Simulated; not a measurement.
PbF2:
```cif
data_F8Pb4
_chemical_formula_sum 'Pb4 F8'
_space_group_name_H-M_alt 'Fm-3m'
_space_group_IT_number 225
_space_group_name_Hall '-F 4 2 3'
_cell_length_a 5.94540
_cell_length_b 5.94540
_cell_length_c 5.94540
_cell_angle_alpha 90.000
_cell_angle_beta 90.000
_cell_angle_gamma 90.000
loop_
_atom_site_label
_atom_site_type_symbol
_atom_site_symmetry_multiplicity
_atom_site_Wyckoff_symbol
_atom_site_fract_x
_atom_site_fract_y
_atom_site_fract_z
_atom_site_occupancy
Pb1 Pb 4 a 0.00000 0.00000 0.00000 1
F1 F 8 c 0.25000 0.25000 0.25000 1
```
(The calculation used a cell of 3 atoms; values per cell refer to that cell.)

Relaxed with the unnamed program at the r²SCAN+D4 level (PAW). Indices refer to the conventional cell of Fm-3m, a = b = c = 5.945 Å, α = β = γ = 90.00°.

Question: Simulate the powder diffraction pattern (Cu Kα, λ = 1.54184 Å; lines above 1 %) up to 2θ = 90°.

Answer: Simulated powder pattern, Cu Kα, λ = 1.54184 Å (kinematic, ideal powder, no thermal factors, no anomalous dispersion; the 30 strongest lines at most, above 1 %, up to 2θ = 90°):

| 2θ (°) | d (Å) | I/Imax (%) | hkl |
|---|---|---|---|
| 25.96 | 3.433 | 100 | (111) |
| 30.06 | 2.973 | 33 | (200) |
| 43.03 | 2.102 | 56 | (220) |
| 50.94 | 1.793 | 50 | (311) |
| 53.38 | 1.716 | 10 | (222) |
| 62.49 | 1.486 | 9.1 | (400) |
| 68.83 | 1.364 | 21 | (331) |
| 70.89 | 1.329 | 14 | (420) |
| 78.87 | 1.214 | 19 | (422) |
| 84.72 | 1.144 | 16 | (511)+(333) |

The cell was relaxed with r²SCAN+D4 under the symmetry of its start; phonons on a q-mesh show no instability. Scalar-relativistic: spin–orbit coupling is off unless named, which matters more the heavier the elements.

Potentials: the later of the program's two PAW sets.
